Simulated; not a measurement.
NbB2 (MoSi2 or CaC2 type), relaxed with PBEsol (plane waves, PAW): a = 3.232 Å, b = 3.232 Å, c = 6.110 Å, α = 90.00°, β = 90.00°, γ = 90.00°.

| Item | Result |
|---|---|
| ΔH_f (eV/atom) | 0.19 |
| B₀ by P(V) fit (GPa) | 214 |

Q: The same phase is relaxed and computed with PBE in the same code. What are the cell and these values now?

A: a = 3.2644 Å, b = 3.2644 Å, c = 6.1386 Å, α = 90.00°, β = 90.00°, γ = 90.00°.

ΔH_f (eV/atom): 0.20
B₀ by P(V) fit (GPa): 200

Constructed cells (a structure type filled with these elements, in neither database checked): NbB2, MoSi2 or CaC2 type. All cells were relaxed under the symmetry of their starts (and spin orders); stability against distortions was not tested throughout. Named crystals with no word on spin ran without spin polarisation. Scalar-relativistic: spin–orbit coupling is off unless named, which matters more the heavier the elements.

Potentials: the earlier of the program's two PAW sets. The files were generated under PBE; for other functionals the program regenerates the frozen cores, and for LDA and PBEsol the local potential too.

The program is a plane-wave DFT code.

Formation energies count from the lowest solids of the elements computed at the same level, not from gases.
